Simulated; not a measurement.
Total density of states per atom from the unnamed program at the r²SCAN level (PAW), in 0.25 eV bins, energy from the Fermi level:

(E (eV), states/eV/atom): (-7.85, 0.02); (-7.60, 0.02); (-7.35, 0.04); (-7.10, 0.78); (-6.85, 0.90); (-6.60, 0.86); (-6.35, 0.77); (-6.10, 0.45); (-5.85, 0.19); (-5.60, 0.04); (-5.35, 0.00); (-5.10, 0.01); (-4.85, 0.03); (-4.60, 0.13); (-4.35, 0.17); (-4.10, 0.21); (-3.85, 0.25); (-3.60, 0.33); (-3.35, 0.61); (-3.10, 0.37); (-2.85, 0.38); (-2.60, 0.35); (-2.35, 0.48); (-2.10, 0.74); (-1.85, 0.50); (-1.60, 0.37); (-1.35, 0.39); (-1.10, 0.48); (-0.85, 0.50); (-0.60, 0.59); (-0.35, 0.71); (-0.10, 0.51); (0.15, 0.40); (0.40, 0.41); (0.65, 0.47); (0.90, 0.45); (1.15, 0.48); (1.40, 0.45); (1.65, 0.46); (1.90, 0.46); (2.15, 0.31); (2.40, 0.31); (2.65, 0.42); (2.90, 0.42); (3.15, 0.39); (3.40, 0.51); (3.65, 0.42); (3.90, 0.39); (4.15, 0.49); (4.40, 0.50); (4.65, 0.62)

Question: Which of these materials gives this?
(A) HfC, rock salt
(B) MnS, nearly rock salt
(C) Ge, Fd-3m (Ge on 16d)
(D) NaI, rock salt

Answer: C, Ge, Fd-3m (Ge on 16d). Within 0.5 eV of the Fermi level: Ge 4p 85 %, Ge 4s 13 %. Projections are on Löwdin-orthogonalised atomic valence shells; empty p or d shells of many metals are not among them.

The workflow started from an entry of the Crystallography Open Database (COD). Its sites aren't those of diamond-type germanium, the usual phase in this space group and a semiconductor. Here the atoms form corner-sharing tetrahedra, a hypothetical structure and not a known phase of germanium. Symmetry was held in the r²SCAN relaxation; of distortions, only those at the zone centre were tested, and some modes there are weakly imaginary. The volume moved by 134 % from the start of the relaxation. Spin–orbit coupling is left out wherever it is not named.

Potentials: the later of the program's two PAW sets.
